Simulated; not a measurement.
Input:

Input:
```yaml
crystal:
  lattice:
    - [5.2689992432, 0.0, 0.0]
    - [0.0, 5.2689992432, 0.0]
    - [0.0, 0.0, 5.2689992432]
  atoms:
    - { symbol: Ta, position: [0.25, 0.0, 0.5] }
    - { symbol: Ta, position: [0.75, 0.0, 0.5] }
    - { symbol: Ta, position: [0.5, 0.75, 0.0] }
    - { symbol: Ta, position: [0.5, 0.25, 0.0] }
    - { symbol: Ta, position: [0.0, 0.5, 0.75] }
    - { symbol: Ta, position: [0.0, 0.5, 0.25] }
    - { symbol: Sb, position: [0.0, 0.0, 0.0] }
    - { symbol: Sb, position: [0.5, 0.5, 0.5] }
kpoints:
  mp_grid: { grid: [8, 8, 8] }
hamiltonian:
  xc: r2scan
  pseudopotentials: { kind: paw }
scf:
  occupations: { method: gaussian, width: 0.05 }
relax:
  f_tol: 0.01
  max_steps: 60
  cell: { stress_tol: 0.015 }
output: { eigenvalues: true }
```

Output (shortened):

```
Pseudopotential: Ta, paw, valence charge 13
Pseudopotential: Sb, paw, valence charge 15
Functional definition: r2SCAN
Crystal: 8 atoms, lattice volume = 146.280 Å³
Basis set: ecut = 500 eV, 3743 PW (Γ), exchange–correlation on 160×160×160 points (64 copies of the dense FFT grid, shifted against one another)
Bands: 65, of which v1, the nominal top of the filled ones, is band 54 counted from 1 (53 counted from 0)
Symmetry: 48 space group operations
Space group: Pm-3n (ITA 223), of the structure as read, at distance tolerance 5.3e-5 Å
k-points: 35 of 512
SCF iter   1: F=—  HF=-72665.299676 eV  |F-HF|=—  |Δ(HF+E_count)|=         —  Δρ=6.99e-3  dr2=4.25e-2  dr2_τ=1.23e-1  ethr=1.77e-3  ⟨swp⟩=6.4  Hψ=8996  notcnv=0  defer=15
preconditioner: auto → Kerker (q_TF=auto, 2.594 Å⁻¹)
SCF iter   2: F=—  HF=-72665.464613 eV  |F-HF|=—  |Δ(HF+E_count)|=   1.65e-1  Δρ=4.76e-3  dr2=1.92e-2  dr2_τ=1.38e-3  ethr=3.93e-5  ⟨swp⟩=2.0  Hψ=4464  notcnv=0  defer=176
SCF iter   3: F=—  HF=-72665.470703 eV  |F-HF|=—  |Δ(HF+E_count)|=   6.09e-3  Δρ=5.55e-4  dr2=5.02e-4  dr2_τ=1.69e-4  ethr=1.77e-5  ⟨swp⟩=2.0  Hψ=2879  notcnv=0  defer=176
SCF iter   4: F=—  HF=-72665.470794 eV  |F-HF|=—  |Δ(HF+E_count)|=   9.06e-5  Δρ=2.53e-4  dr2=6.76e-5  dr2_τ=4.14e-6  ethr=4.65e-7  ⟨swp⟩=2.2  Hψ=3070  notcnv=0  defer=176
SCF iter   5: F=—  HF=-72665.470789 eV  |F-HF|=—  |Δ(HF+E_count)|=   4.51e-6  Δρ=3.20e-5  dr2=2.34e-6  dr2_τ=6.00e-7  ethr=6.26e-8  ⟨swp⟩=2.0  Hψ=2798  notcnv=0  defer=176
SCF iter   6: F=—  HF=-72665.470789 eV  |F-HF|=—  |Δ(HF+E_count)|=   2.54e-7  Δρ=1.41e-5  dr2=1.89e-7  dr2_τ=1.33e-8  ethr=2.16e-9  ⟨swp⟩=2.0  Hψ=3143  notcnv=0  defer=176
SCF iter   7: F=-72665.470789 eV  HF=-72665.470789 eV  |F-HF|=8.28e-9  |Δ(HF+E_count)|=   1.24e-7  Δρ=5.24e-6  dr2=2.29e-8  dr2_τ=2.91e-9  ethr=9.26e-11  ⟨swp⟩=11.0  Hψ=8954  notcnv=0
SCF 1 converged in 7 iterations: F = -72665.470789 eV  dr2 = 2.29e-8
relax step   1: F+E_penalty+E_count = -72665.47078896 eV  Δ(F+E_penalty+E_count) = +0.000e0 eV  max|allowed force component| = 1.619e-17 eV/Å  Δτ_max = 0.0000 Å  P = +0.080 GPa  Ω = 146.280 Å³  (7 SCF iters, dr2 threshold 1.00e-7 eV, accepted)
Crystal: 8 atoms, lattice volume = 146.549 Å³
iter 1 solved again at ethr=3.43e-8 eV; its pass at ethr=3.10e-3 eV (dr2=3.70e-5 eV) is discarded
SCF iter   1: F=—  HF=-72665.470153 eV  |F-HF|=—  |Δ(HF+E_count)|=         —  Δρ=1.33e-4  dr2=6.31e-5  dr2_τ=2.80e-4  ethr=3.43e-8  ⟨swp⟩=3.8  Hψ=11633  notcnv=0
preconditioner: auto → Kerker (q_TF=auto, 2.593 Å⁻¹)
SCF iter   2: F=—  HF=-72665.470542 eV  |F-HF|=—  |Δ(HF+E_count)|=   3.89e-4  Δρ=7.67e-5  dr2=1.93e-5  dr2_τ=3.55e-7  ethr=3.43e-8  ⟨swp⟩=2.0  Hψ=4152  notcnv=0
SCF iter   3: F=—  HF=-72665.470524 eV  |F-HF|=—  |Δ(HF+E_count)|=   1.80e-5  Δρ=1.67e-5  dr2=8.96e-7  dr2_τ=1.16e-7  ethr=1.79e-8  ⟨swp⟩=2.0  Hψ=2958  notcnv=0
SCF iter   4: F=—  HF=-72665.470529 eV  |F-HF|=—  |Δ(HF+E_count)|=   5.58e-6  Δρ=7.25e-6  dr2=7.37e-8  dr2_τ=2.26e-9  ethr=8.29e-10  ⟨swp⟩=2.0  Hψ=2965  notcnv=0
SCF iter   5: F=-72665.470529 eV  HF=-72665.470529 eV  |F-HF|=1.34e-9  |Δ(HF+E_count)|=   6.46e-9  Δρ=1.41e-6  dr2=1.85e-9  dr2_τ=3.02e-10  ethr=1.49e-11  ⟨swp⟩=6.4  Hψ=9112  notcnv=0
SCF 2 converged in 5 iterations: F = -72665.470529 eV  dr2 = 1.85e-9
relax step   2: F+E_penalty+E_count = -72665.47052948 eV  Δ(F+E_penalty+E_count) = +2.595e-4 eV  max|allowed force component| = 2.385e-17 eV/Å  Δτ_max = 0.0000 Å  P = -0.285 GPa  Ω = 146.549 Å³  energy of the carried Pulay correction = -8.746e-5 eV  (5 SCF …
Crystal: 8 atoms, lattice volume = 146.339 Å³
iter 1 solved again at ethr=2.11e-8 eV; its pass at ethr=3.10e-3 eV (dr2=2.28e-5 eV) is discarded
SCF iter   1: F=—  HF=-72665.470555 eV  |F-HF|=—  |Δ(HF+E_count)|=         —  Δρ=1.05e-4  dr2=3.88e-5  dr2_τ=1.70e-4  ethr=2.11e-8  ⟨swp⟩=3.8  Hψ=11762  notcnv=0
preconditioner: auto → Kerker (q_TF=auto, 2.594 Å⁻¹)
SCF iter   2: F=—  HF=-72665.470794 eV  |F-HF|=—  |Δ(HF+E_count)|=   2.39e-4  Δρ=5.97e-5  dr2=1.18e-5  dr2_τ=2.25e-7  ethr=2.11e-8  ⟨swp⟩=2.0  Hψ=4153  notcnv=0
SCF iter   3: F=—  HF=-72665.470778 eV  |F-HF|=—  |Δ(HF+E_count)|=   1.57e-5  Δρ=1.32e-5  dr2=5.52e-7  dr2_τ=7.09e-8  ethr=1.09e-8  ⟨swp⟩=2.0  Hψ=2957  notcnv=0
SCF iter   4: F=—  HF=-72665.470785 eV  |F-HF|=—  |Δ(HF+E_count)|=   6.44e-6  Δρ=5.64e-6  dr2=4.43e-8  dr2_τ=1.37e-9  ethr=5.11e-10  ⟨swp⟩=2.0  Hψ=2963  notcnv=0
SCF iter   5: F=—  HF=-72665.470785 eV  |F-HF|=—  |Δ(HF+E_count)|=   4.15e-9  Δρ=1.12e-6  dr2=1.19e-9  dr2_τ=1.72e-10  ethr=4.11e-11  ⟨swp⟩=2.0  Hψ=3030  notcnv=0
SCF iter   6: F=—  HF=-72665.470785 eV  |F-HF|=—  |Δ(HF+E_count)|=   1.12e-9  Δρ=4.09e-7  dr2=1.51e-10  dr2_τ=6.87e-12  ethr=1.10e-12  ⟨swp⟩=2.1  Hψ=3909  notcnv=0
SCF iter   7: F=—  HF=-72665.470785 eV  |F-HF|=—  |Δ(HF+E_count)|=  1.02e-10  Δρ=1.53e-7  dr2=2.11e-11  dr2_τ=1.92e-12  ethr=1.00e-12  ⟨swp⟩=1.0  Hψ=2275  notcnv=0
SCF iter   8: F=-72665.470785 eV  HF=-72665.470785 eV  |F-HF|=1.02e-10  |Δ(HF+E_count)|=  4.37e-11  Δρ=3.27e-8  dr2=1.39e-12  dr2_τ=6.05e-14  ethr=1.00e-12  ⟨swp⟩=6.1  Hψ=9395  notcnv=0
SCF 3 converged in 8 iterations: F = -72665.470785 eV  dr2 = 1.39e-12
relax step   3: F+E_penalty+E_count = -72665.47078463 eV  Δ(F+E_penalty+E_count) = +4.337e-6 eV  max|allowed force component| = 4.510e-17 eV/Å  Δτ_max = 0.0000 Å  P = +0.000 GPa  Ω = 146.339 Å³  energy of the carried Pulay correction = -1.922e-5 eV  (8 SCF iters, accepted)
Crystal: 8 atoms, lattice volume = 146.339 Å³
iter 1 solved again at ethr=2.79e-8 eV; its pass at ethr=3.10e-3 eV (dr2=3.01e-5 eV) is discarded
SCF iter   1: F=—  HF=-72665.470796 eV  |F-HF|=—  |Δ(HF+E_count)|=         —  Δρ=6.44e-7  dr2=1.90e-10  dr2_τ=6.80e-10  ethr=2.79e-8  ⟨swp⟩=4.0  Hψ=16177  notcnv=0
preconditioner: auto → Kerker (q_TF=auto, 2.594 Å⁻¹)
SCF iter   2: F=—  HF=-72665.470799 eV  |F-HF|=—  |Δ(HF+E_count)|=   3.45e-6  Δρ=3.89e-7  dr2=4.34e-11  dr2_τ=3.45e-11  ethr=1.00e-12  ⟨swp⟩=4.0  Hψ=5130  notcnv=0
SCF iter   3: F=—  HF=-72665.470799 eV  |F-HF|=—  |Δ(HF+E_count)|=  1.46e-11  Δρ=2.02e-7  dr2=1.26e-11  dr2_τ=6.84e-12  ethr=1.00e-12  ⟨swp⟩=1.0  Hψ=2275  notcnv=0
SCF iter   4: F=-72665.470799 eV  HF=-72665.470799 eV  |F-HF|=2.91e-11  |Δ(HF+E_count)|=    0.00e0  Δρ=1.47e-8  dr2=6.18e-13  dr2_τ=2.85e-14  ethr=1.00e-12  ⟨swp⟩=8.2  Hψ=9975  notcnv=0
SCF 4 converged in 4 iterations: F = -72665.470799 eV  dr2 = 6.18e-13
relax step   4: F+E_penalty+E_count = -72665.47079918 eV  Δ(F+E_penalty+E_count) = -1.456e-5 eV  max|allowed force component| = 3.021e-17 eV/Å  Δτ_max = 0.0000 Å  P = +0.000 GPa  Ω = 146.339 Å³  stress off target by 1.45e-4 GPa  SCF on the basis re-selected …
basis re-selected at this cell: Δ(F+E_penalty+E_count) = -1.456e-5 eV, ΔP = +0.000 GPa vs the last step
the relaxation is at rest under the 48 symmetry operations that the run kept from its start: a minimum is not shown …
SCF converged after 4 iterations
Stability not checked: this state was not tested for a lower state beside it, because too few of the mixer's solves of this state at the end of the SCF gave a …
Free energy (F): -72665.470799 eV
Harris-Foulkes:  -72665.470799 eV  (|F-HF|=2.91e-11)
Internal energy: -72665.464953 eV  (E = F + TS)
E sigma→0 (E₀):  -72665.467876 eV
Entropy (-TS):   -0.005847 eV (-0.731 meV/atom)
Fermi energy:    18.601290 eV
--- Per-component energies (eV) ---
  E_band       = -841.227721
  E_kinetic    = 2626.966632
  E_local      = -5665.421122  (includes V_loc(G=0)·N_el)
  E_nonlocal   = 824.188310
  E_hartree    = 2295.523352
  E_xc         = -1485.888222
  E_vxc        = -1544.373625  (∫ρ·V_xc dr)
  E_paw        = -59752.509665  (= ΣΔE_a)
  E_vpaw       = -1754.533713  (= ΣTr[D̂ρ^β])
  E_aug_tail   = 0.000491  (compensation charges beyond the density's cutoff)
  E_vtau       = 80.898585  (kinetic-family band-sum trace: ∫τ·v_τ [+ j·A + Jᵃ·Aᵃ] dr)
  E_ewald      = -11504.799121
  E_core_change = -3.525608  (= ΣΔE_core)
  E_smearing   = -0.005847  (= −TS)
  E_closure    = 0.000000  (closes the sum)
  Σ components = -72665.470799   (vs F -72665.470799, Δ=0.00e0)
  [band-id]    e_kinetic+e_local+e_nonlocal+2·e_hartree+e_vxc+e_vpaw+e_augmentation_tail+e_vtau = -841.227738   (vs E_band -841.227721, Δ=-1.64e-5)
--- Forces (eV/Å), atoms counted from 1 ---
  atom   1  Ta     0.00000000     0.00000000     0.00000000
  atom   2  Ta     0.00000000     0.00000000     0.00000000
  atom   3  Ta     0.00000000     0.00000000     0.00000000
  atom   4  Ta     0.00000000     0.00000000     0.00000000
  atom   5  Ta     0.00000000     0.00000000     0.00000000
  atom   6  Ta     0.00000000     0.00000000     0.00000000
  atom   7  Sb     0.00000000     0.00000000     0.00000000
  atom   8  Sb     0.00000000     0.00000000     0.00000000
  max |Σ_I F_I| component: 1.10e-17 eV/Å
--- Stress (GPa, compression-positive) ---
        0.000145       0.000000       0.000000
        0.000000       0.000145       0.000000
        0.000000       0.000000       0.000145
  P = ⅓ Tr σ = 0.0001 GPa (0.001 kbar)
--- Band table (eV; the first three rows and the last of 35) ---
  k-point 0: bands = ["-50.7894", "-50.7543", "-50.7543", "-50.6194", "-50.6194", "-50.6194", "-17.4920", "-17.4920", "-17.3510", "-16.8996", "-16.8996", "-16.8996", "-16.5734", "-16.5734", "-16.5734", "-16.5544", "-16.5544", "-16.5544", "-16.4682", …
  k-point 1: bands = ["-50.7868", "-50.7553", "-50.7505", "-50.6250", "-50.6194", "-50.6194", "-17.4897", "-17.4614", "-17.3291", "-16.8981", "-16.8981", "-16.8846", "-16.5951", "-16.5951", "-16.5695", "-16.5673", "-16.5292", "-16.5292", "-16.4725", …
  k-point 2: bands = ["-50.7808", "-50.7581", "-50.7382", "-50.6407", "-50.6194", "-50.6194", "-17.4829", "-17.4373", "-17.1992", "-16.8947", "-16.8947", "-16.8437", "-16.6150", "-16.6150", "-16.6039", "-16.5581", "-16.5026", "-16.5026", "-16.4837", …
  k-point 34: bands = ["-50.6931", "-50.6931", "-50.6931", "-50.6931", "-50.6931", "-50.6931", "-16.8388", "-16.8388", "-16.7328", "-16.7328", "-16.7328", "-16.7328", "-16.7328", "-16.7328", "-16.5275", "-16.5275", "-16.5275", "-16.5275", "-16.5260", …
--- Relaxed structure (3 steps of the walk, 2 accepted, 1 SCFs on fresh bases) ---
  F+E_penalty+E_count = -72665.47079918 eV   max|allowed force component| = 3.021e-17 eV/Å   (the final SCF, on the basis selected at the relaxed cell)
  cell:  # Å, volume = 146.3389 Å³
    - [5.269708647773021, 0.0, 0.0]
    - [0.0, 5.269708647773021, 0.0]
    - [0.0, 0.0, 5.269708647773021]
  atoms:
    - { symbol: Ta, position: [0.25, 0.0, 0.5] }
    - { symbol: Ta, position: [0.7499999999999999, 0.0, 0.5] }
    - { symbol: Ta, position: [0.5, 0.7499999999999999, 0.0] }
    - { symbol: Ta, position: [0.5, 0.25, 0.0] }
    - { symbol: Ta, position: [0.0, 0.5, 0.7499999999999999] }
    - { symbol: Ta, position: [0.0, 0.5, 0.25] }
    - { symbol: Sb, position: [0.0, 0.0, 0.0] }
    - { symbol: Sb, position: [0.5, 0.5, 0.5] }
```

Cost: roughly 2.9 core-minutes on shared cores.

The first step of the workflow began from a Materials Project structure, measured or hypothetical; the Crystallography Open Database files this formula in space group No. 223, but the cells were not matched. Whether it is the stable phase at ambient conditions was not checked. Symmetry was held in the r²SCAN relaxation; whether a distortion lowers the energy is not shown. The run is not spin-polarised. Scalar-relativistic: spin–orbit coupling is off unless named, which matters more the heavier the elements.

Potentials: the later of the program's two PAW sets.

The program is a plane-wave DFT code.
